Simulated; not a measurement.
Input:

Cu3Pt (Cu3Au type)

```xyz
4
Lattice="3.7279 0.0000 0.0000 0.0000 3.7279 0.0000 0.0000 0.0000 3.7279" Properties=species:S:1:pos:R:3 pbc="T T T"
Cu     0.0000     1.8639     1.8639
Cu     1.8639     0.0000     1.8639
Cu     1.8639     1.8639     0.0000
Pt     0.0000     0.0000     0.0000
```

This relaxed cell (volume V₀) is scaled evenly in all directions, its shape held. Symmetry pins the atoms to their sites.

Computed with PBE (plane waves to 420 eV, PAW, scalar-relativistic). k mesh 13×13×13 (Γ-centred), Fermi-Dirac smearing 0.05 eV. Energies are smeared free energies. Stress and pressure are positive under compression. Cu3Pt is run without spin polarisation. Cu3Pt was relaxed with its symmetry unable to fall. Spin-orbit coupling is left out, though Pt is heavy. ΔE is measured from the relaxed starting cell.

The scan covers V/V₀ from 0.900 to 1.100 in 9 points.

Question: What is ΔE at V/V₀ = 0.900?

Answer: 84 meV/atom.

Question: What pressure does the cell carry at V/V₀ = 0.900?

Answer: 23.2 GPa.

Question: What is ΔE at V/V₀ = 1.100?

Answer: 56 meV/atom.

(A scan under strain: stresses follow from slopes of the energy per volume, elastic moduli from its curvatures.)
